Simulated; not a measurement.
TaAs4Si2:
```
CELL_PARAMETERS angstrom
      3.65925     0.00000     0.00000
     -1.82962     3.16900     0.00000
      0.00000     0.00000    46.00000
ATOMIC_POSITIONS crystal
  As 0.33333 0.66667 0.39330
  Si 0.66667 0.33333 0.41638
  As 0.66667 0.33333 0.46686
  Ta 0.00000 0.00000 0.50000
  As 0.66667 0.33333 0.53314
  Si 0.66667 0.33333 0.58362
  As 0.33333 0.66667 0.60670
```
The run is spin-polarised; directions of the spins, atom by atom: 0 0 0 ↑ 0 0 0.
The layer is periodic in x and y and isolated along z.

Relaxed with r²SCAN+D4. Special points in fractions of this cell's reciprocal vectors: Γ (0.000, 0.000, 0.000); M (0.500, 0.000, 0.000); K (0.333, 0.333, 0.000).

### Question
List the band energies nearest the Fermi level at these points for the unnamed program at the r²SCAN+D4 level (PAW).

### Answer
In eV from the Fermi level; about four levels below and three above (degenerate sets whole), none deeper than 8.9 eV; points with the same levels are listed once.

| k | below | above |
|---|---|---|
| Γ ↑ | -1.20 -1.20 -0.76 -0.76 -0.02 | 2.26 2.30 2.75 2.75 |
| M ↑ | -2.19 -1.45 -0.85 -0.80 | 1.48 1.49 1.74 |
| K ↑ | -3.41 -2.19 -2.01 -1.96 | 0.57 1.11 1.60 |
| Γ ↓ | -1.17 -1.17 -0.66 -0.66 | 0.66 2.28 2.37 |
| M ↓ | -2.12 -1.42 -0.75 -0.20 | 1.49 1.57 1.83 |
| K ↓ | -3.36 -2.08 -1.98 -1.86 | 1.06 1.77 1.86 |

Space group P-6m2 (MA2Z4 (prismatic core, outer Z over the empty site)-type). The layer was typed in or built on a layer type; whether it exists free-standing was not checked. The r²SCAN+D4 relaxation kept the symmetry of its start; its stability against distortions is not shown here. Spin order of the final state: ferromagnetic, the only order run, not a proven ground state. The cell computed holds one magnetic atom, so no antiferromagnetic order was within reach. Other orbital occupations within this spin state were not tried. Spin–orbit coupling is left out wherever it is not named.

Potentials: the later of the program's two PAW sets.
